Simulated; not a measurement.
Te$_{2}$Pd:
```xyz
3
Lattice="4.1036 0.0000 0.0000 -2.0518 3.5538 0.0000 0.0000 0.0000 5.2019" Properties=species:S:1:pos:R:3 pbc="T T T"
Pd     0.0000     0.0000     0.0000
Te     0.0000     2.3692     1.3668
Te     2.0518     1.1846     3.8352
```

Relaxed with PBE. Special points in fractions of this cell's reciprocal vectors: Γ (0.000, 0.000, 0.000); M (0.500, 0.000, 0.000); K (0.333, 0.333, 0.000); A (0.000, 0.000, 0.500); L (0.500, 0.000, 0.500); H (0.333, 0.333, 0.500).

List the band energies nearest the Fermi level at these points for DFT-PBE with PAW potentials.

In eV from the Fermi level; about four levels below and three above (degenerate sets whole), none deeper than 8.9 eV; points with the same levels are listed once.

```json
[
 {"k": "Γ", "below": "-3.23 -3.23 -2.24 -0.10 -0.10", "above": "0.64 0.64 1.76"},
 {"k": "M", "below": "-2.97 -2.96 -2.77 -2.32", "above": "0.05 2.21 3.95"},
 {"k": "K", "below": "-1.57 -1.57 -1.41 -0.42 -0.42", "above": "3.72 6.75 7.56 7.56"},
 {"k": "A", "below": "-1.86 -0.96 -0.89 -0.89", "above": "1.77 1.77 4.67"},
 {"k": "L", "below": "-2.99 -2.73 -1.80 -0.33", "above": "0.16 1.21 4.83"},
 {"k": "H", "below": "-3.51 -3.51 -3.03 -2.46 -2.46", "above": "2.34 2.34 7.00"}
]
```

Space group P-3m1. The workflow started from an entry of the Crystallography Open Database (COD). Whether it is the stable phase at ambient conditions was not checked. Symmetry was held in the PBE relaxation; its stability against distortions is not shown here. The run is not spin-polarised. A crystal of weakly bound layers computed without a dispersion correction: the cell and the soft elastic constants depend strongly on that. Scalar-relativistic: spin–orbit coupling is off unless named, which matters more the heavier the elements.

Potentials: the later of the program's two PAW sets.
